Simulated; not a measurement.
A run. Input:

Input:
```yaml
crystal:
  lattice:
    - [3.4600000446, 0.0, 0.0]
    - [-1.7300000223, 2.9964479357, 0.0]
    - [0.0, 0.0, 5.53254]
  atoms:
    - { symbol: Tl, position: [0.3333333333, 0.6666666667, 0.75] }
    - { symbol: Tl, position: [0.6666666667, 0.3333333333, 0.25] }
kpoints:
  mp_grid: { grid: [11, 11, 6] }
basis: { xc_grid: 2 }
hamiltonian:
  xc: pbesol
  pseudopotentials: { kind: paw }
scf:
  occupations: { method: gaussian, width: 0.1 }
relax:
  f_tol: 0.02
  max_steps: 150
  cell: {}
output: { eigenvalues: true }
```

Output (shortened):

```
Pseudopotential: Tl, paw, valence charge 13
Functional definition: PBEsol
Crystal: 2 atoms, lattice volume = 57.360 Å³
Basis set: ecut = 420 eV, 1105 PW (Γ), exchange–correlation on 48×48×80 points (8 copies of the dense FFT grid, shifted against one another)
Bands: 17, of which v1, the nominal top of the filled ones, is band 13 counted from 1 (12 counted from 0)
Symmetry: 24 space group operations
Space group: P63/mmc (ITA 194), of the structure as read, at distance tolerance 3.9e-5 Å
k-points: 64 of 726
SCF iter   1: F=—  HF=-22591.364686 eV  |F-HF|=—  |Δ(HF+E_count)|=         —  Δρ=2.63e-3  dr2=4.63e-3  ethr=1.77e-3  ⟨swp⟩=5.8  Hψ=5340  notcnv=0
preconditioner: auto → Kerker (q_TF=auto, 2.391 Å⁻¹)
SCF iter   2: F=—  HF=-22591.361313 eV  |F-HF|=—  |Δ(HF+E_count)|=   3.37e-3  Δρ=1.07e-3  dr2=9.25e-4  ethr=1.78e-5  ⟨swp⟩=2.5  Hψ=2416  notcnv=0
SCF iter   3: F=—  HF=-22591.360981 eV  |F-HF|=—  |Δ(HF+E_count)|=   3.32e-4  Δρ=3.03e-4  dr2=7.03e-5  ethr=3.56e-6  ⟨swp⟩=2.0  Hψ=1713  notcnv=0
SCF iter   4: F=—  HF=-22591.360976 eV  |F-HF|=—  |Δ(HF+E_count)|=   4.97e-6  Δρ=8.46e-5  dr2=2.91e-6  ethr=2.70e-7  ⟨swp⟩=2.6  Hψ=1871  notcnv=0
SCF iter   5: F=—  HF=-22591.360976 eV  |F-HF|=—  |Δ(HF+E_count)|=   2.90e-7  Δρ=2.38e-5  dr2=2.22e-7  ethr=1.12e-8  ⟨swp⟩=2.0  Hψ=1905  notcnv=0
SCF iter   6: F=-22591.360976 eV  HF=-22591.360976 eV  |F-HF|=3.15e-9  |Δ(HF+E_count)|=   4.51e-8  Δρ=4.43e-6  dr2=8.97e-9  ethr=3.85e-10  ⟨swp⟩=4.8  Hψ=3479  notcnv=0
SCF 1 converged in 6 iterations: F = -22591.360976 eV  dr2 = 8.97e-9
relax step   1: F+E_penalty+E_count = -22591.36097568 eV  Δ(F+E_penalty+E_count) = +0.000e0 eV  max|allowed force component| = 2.776e-17 eV/Å  Δτ_max = 0.0000 Å  P = -0.141 GPa  Ω = 57.360 Å³  (6 SCF iters, dr2 threshold 1.00e-7 eV, accepted)
Crystal: 2 atoms, lattice volume = 57.163 Å³
Basis set: ecut = 420 eV, 1099 PW (Γ), exchange–correlation on 48×48×80 points (8 copies of the dense FFT grid, shifted against one another)
iter 1 solved again at ethr=3.34e-8 eV; its pass at ethr=3.10e-3 eV (dr2=8.68e-6 eV) is discarded
SCF iter   1: F=—  HF=-22591.361179 eV  |F-HF|=—  |Δ(HF+E_count)|=         —  Δρ=9.11e-5  dr2=6.98e-6  ethr=3.34e-8  ⟨swp⟩=3.1  Hψ=7152  notcnv=0
preconditioner: auto → Kerker (q_TF=auto, 2.393 Å⁻¹)
SCF iter   2: F=—  HF=-22591.361177 eV  |F-HF|=—  |Δ(HF+E_count)|=   1.09e-6  Δρ=5.40e-5  dr2=2.32e-6  ethr=2.68e-8  ⟨swp⟩=2.0  Hψ=1859  notcnv=0
SCF iter   3: F=—  HF=-22591.361177 eV  |F-HF|=—  |Δ(HF+E_count)|=   6.62e-7  Δρ=1.40e-5  dr2=1.35e-7  ethr=8.94e-9  ⟨swp⟩=2.8  Hψ=1948  notcnv=0
SCF iter   4: F=-22591.361177 eV  HF=-22591.361177 eV  |F-HF|=7.02e-10  |Δ(HF+E_count)|=   1.87e-8  Δρ=2.25e-6  dr2=2.87e-9  ethr=3.30e-10  ⟨swp⟩=4.1  Hψ=3654  notcnv=0
SCF 2 converged in 4 iterations: F = -22591.361177 eV  dr2 = 2.87e-9
relax step   2: F+E_penalty+E_count = -22591.36117673 eV  Δ(F+E_penalty+E_count) = -2.010e-4 eV  max|allowed force component| = 7.633e-17 eV/Å  Δτ_max = 0.0000 Å  P = -0.028 GPa  Ω = 57.163 Å³  energy of the carried Pulay correction = +4.997e-5 eV  (4 SCF …
Crystal: 2 atoms, lattice volume = 57.060 Å³
iter 1 solved again at ethr=8.58e-8 eV; its pass at ethr=3.10e-3 eV (dr2=2.23e-5 eV) is discarded
SCF iter   1: F=—  HF=-22591.361275 eV  |F-HF|=—  |Δ(HF+E_count)|=         —  Δρ=8.80e-5  dr2=6.68e-6  ethr=8.58e-8  ⟨swp⟩=3.0  Hψ=7121  notcnv=0
preconditioner: auto → Kerker (q_TF=auto, 2.393 Å⁻¹)
SCF iter   2: F=—  HF=-22591.361272 eV  |F-HF|=—  |Δ(HF+E_count)|=   3.74e-6  Δρ=5.96e-5  dr2=3.05e-6  ethr=2.57e-8  ⟨swp⟩=1.0  Hψ=1088  notcnv=0
SCF iter   3: F=—  HF=-22591.361271 eV  |F-HF|=—  |Δ(HF+E_count)|=   6.65e-7  Δρ=1.04e-5  dr2=9.83e-8  ethr=1.17e-8  ⟨swp⟩=2.1  Hψ=1862  notcnv=0
SCF iter   4: F=-22591.361271 eV  HF=-22591.361271 eV  |F-HF|=1.00e-9  |Δ(HF+E_count)|=   1.14e-8  Δρ=2.80e-6  dr2=2.94e-9  ethr=4.58e-11  ⟨swp⟩=3.0  Hψ=4315  notcnv=0
SCF 3 converged in 4 iterations: F = -22591.361271 eV  dr2 = 2.94e-9
relax step   3: F+E_penalty+E_count = -22591.36127107 eV  Δ(F+E_penalty+E_count) = -9.435e-5 eV  max|allowed force component| = 1.850e-17 eV/Å  Δτ_max = 0.0000 Å  P = +0.021 GPa  Ω = 57.060 Å³  energy of the carried Pulay correction = +7.622e-5 eV  (4 SCF …
Crystal: 2 atoms, lattice volume = 57.068 Å³
iter 1 solved again at ethr=1.80e-8 eV; its pass at ethr=3.10e-3 eV (dr2=4.68e-6 eV) is discarded
SCF iter   1: F=—  HF=-22591.361278 eV  |F-HF|=—  |Δ(HF+E_count)|=         —  Δρ=3.38e-5  dr2=1.02e-6  ethr=1.80e-8  ⟨swp⟩=3.1  Hψ=7124  notcnv=0
preconditioner: auto → Kerker (q_TF=auto, 2.393 Å⁻¹)
SCF iter   2: F=—  HF=-22591.361279 eV  |F-HF|=—  |Δ(HF+E_count)|=   9.00e-7  Δρ=2.39e-5  dr2=5.26e-7  ethr=3.92e-9  ⟨swp⟩=1.0  Hψ=1088  notcnv=0
SCF iter   3: F=-22591.361279 eV  HF=-22591.361279 eV  |F-HF|=3.97e-10  |Δ(HF+E_count)|=   1.10e-7  Δρ=2.24e-6  dr2=1.48e-9  ethr=2.78e-11  ⟨swp⟩=3.0  Hψ=4554  notcnv=0
SCF 4 converged in 3 iterations: F = -22591.361279 eV  dr2 = 1.48e-9
relax step   4: F+E_penalty+E_count = -22591.36127856 eV  Δ(F+E_penalty+E_count) = -7.486e-6 eV  max|allowed force component| = 4.048e-18 eV/Å  Δτ_max = 0.0000 Å  P = +0.008 GPa  Ω = 57.068 Å³  energy of the carried Pulay correction = +7.389e-5 eV  (3 SCF …
Crystal: 2 atoms, lattice volume = 57.068 Å³
iter 1 solved again at ethr=1.11e-8 eV; its pass at ethr=3.10e-3 eV (dr2=2.90e-6 eV) is discarded
SCF iter   1: F=—  HF=-22591.361200 eV  |F-HF|=—  |Δ(HF+E_count)|=         —  Δρ=1.06e-5  dr2=9.94e-9  ethr=1.11e-8  ⟨swp⟩=3.1  Hψ=8601  notcnv=0
preconditioner: auto → Kerker (q_TF=auto, 2.393 Å⁻¹)
SCF iter   2: F=—  HF=-22591.361201 eV  |F-HF|=—  |Δ(HF+E_count)|=   1.01e-6  Δρ=5.61e-6  dr2=2.79e-9  ethr=3.82e-11  ⟨swp⟩=2.4  Hψ=1893  notcnv=0
SCF iter   3: F=—  HF=-22591.361201 eV  |F-HF|=—  |Δ(HF+E_count)|=   4.45e-9  Δρ=5.75e-7  dr2=1.03e-10  ethr=1.07e-11  ⟨swp⟩=2.6  Hψ=1881  notcnv=0
SCF iter   4: F=-22591.361201 eV  HF=-22591.361201 eV  |F-HF|=3.64e-12  |Δ(HF+E_count)|=  3.64e-11  Δρ=1.02e-7  dr2=8.34e-12  ethr=1.00e-12  ⟨swp⟩=5.3  Hψ=4923  notcnv=0
SCF 5 converged in 4 iterations: F = -22591.361201 eV  dr2 = 8.34e-12
relax step   5: F+E_penalty+E_count = -22591.36120057 eV  Δ(F+E_penalty+E_count) = +7.799e-5 eV  max|allowed force component| = 4.626e-18 eV/Å  Δτ_max = 0.0000 Å  P = +0.008 GPa  Ω = 57.068 Å³  stress off target by 8.69e-3 GPa  SCF on the basis re-selected at …
basis re-selected at this cell: Δ(F+E_penalty+E_count) = +7.799e-5 eV, ΔP =  0.000 GPa vs the last step
the relaxation is at rest under the 24 symmetry operations that the run kept from its start: a minimum is not shown …
SCF converged after 4 iterations
Stability not checked: this state was not tested for a lower state beside it, because too few of the mixer's solves of this state at the end of the SCF gave a …
Free energy (F): -22591.361201 eV
Harris-Foulkes:  -22591.361201 eV  (|F-HF|=3.64e-12)
Internal energy: -22591.355310 eV  (E = F + TS)
E sigma→0 (E₀):  -22591.358255 eV
Entropy (-TS):   -0.005890 eV (-2.945 meV/atom)
Fermi energy:    10.209887 eV
--- Per-component energies (eV) ---
  E_band       = 13.095289
  E_kinetic    = 667.245172
  E_local      = -1748.061671  (includes V_loc(G=0)·N_el)
  E_nonlocal   = 638.264919
  E_hartree    = 643.706076
  E_xc         = -457.840015
  E_vxc        = -284.770266  (∫ρ·V_xc dr)
  E_paw        = -20034.771765  (= ΣΔE_a)
  E_vpaw       = -546.995101  (= ΣTr[D̂ρ^β])
  E_aug_tail   = 0.000068  (compensation charges beyond the density's cutoff)
  E_ewald      = -2299.974624
  E_core_change = 0.076530  (= ΣΔE_core)
  E_smearing   = -0.005890  (= −TS)
  E_closure    = 0.000000  (closes the sum)
  Σ components = -22591.361201   (vs F -22591.361201, Δ=0.00e0)
  [band-id]    e_kinetic+e_local+e_nonlocal+2·e_hartree+e_vxc+e_vpaw+e_augmentation_tail = 13.095273   (vs E_band 13.095289, Δ=-1.60e-5)
--- Forces (eV/Å), atoms counted from 1 ---
  atom   1  Tl     0.00000000     0.00000000     0.00000000
  atom   2  Tl     0.00000000     0.00000000     0.00000000
  max |Σ_I F_I| component: 3.47e-18 eV/Å
--- Stress (GPa, compression-positive) ---
        0.006989       0.000000       0.000000
        0.000000       0.006989       0.000000
        0.000000       0.000000       0.008690
  P = ⅓ Tr σ = 0.0076 GPa (0.076 kbar)
--- Band table (eV; the first three rows and the last of 64) ---
  k-point 0: bands = ["-1.5078", "-1.2777", "-1.2522", "-1.2522", "-1.1990", "-1.1990", "-1.1243", "-1.1243", "-0.7911", "-0.7911", "0.1792", "5.0871", "7.3541", "18.3139", "18.3139", "20.3809", "20.3809"]
  k-point 1: bands = ["-1.4883", "-1.2835", "-1.2744", "-1.2744", "-1.2142", "-1.2142", "-1.0761", "-1.0761", "-0.8016", "-0.8016", "0.3316", "4.0964", "8.6447", "18.4342", "18.4342", "19.2172", "20.2356"]
  k-point 2: bands = ["-1.4362", "-1.3124", "-1.2925", "-1.2925", "-1.2493", "-1.2493", "-0.9870", "-0.9870", "-0.8370", "-0.8370", "0.8041", "2.7334", "10.9044", "16.3390", "18.7781", "18.7781", "19.8287"]
  k-point 63: bands = ["-1.4296", "-1.4296", "-1.2121", "-1.2121", "-1.1154", "-1.1154", "-0.9879", "-0.9879", "-0.7749", "-0.7749", "6.1021", "6.1021", "9.1039", "9.1039", "10.9121", "10.9121", "17.7254"]
--- Relaxed structure (4 steps of the walk, 4 accepted, 1 SCFs on fresh bases) ---
  F+E_penalty+E_count = -22591.36120057 eV   max|allowed force component| = 4.626e-18 eV/Å   (the final SCF, on the basis selected at the relaxed cell)
  cell:  # Å, volume = 57.0683 Å³
    - [3.447034447255908, 0.0, 0.0]
    - [-1.723517223627954, 2.985219399043667, 0.0]
    - [1.3613401439496004e-19, 0.0, 5.545914872710569]
  atoms:
    - { symbol: Tl, position: [0.3333333333333333, 0.6666666666666666, 0.75] }
    - { symbol: Tl, position: [0.6666666666666666, 0.3333333333333333, 0.25] }
```

Cost: very roughly 16 core-seconds on shared cores.

Space group P6_3/mmc (hcp (Mg type)). The cell was relaxed with PBEsol under the symmetry of its start. Scalar-relativistic: spin–orbit coupling is off unless named, which matters more the heavier the elements.

Potentials: the later of the program's two PAW sets.

The program is a plane-wave DFT code.
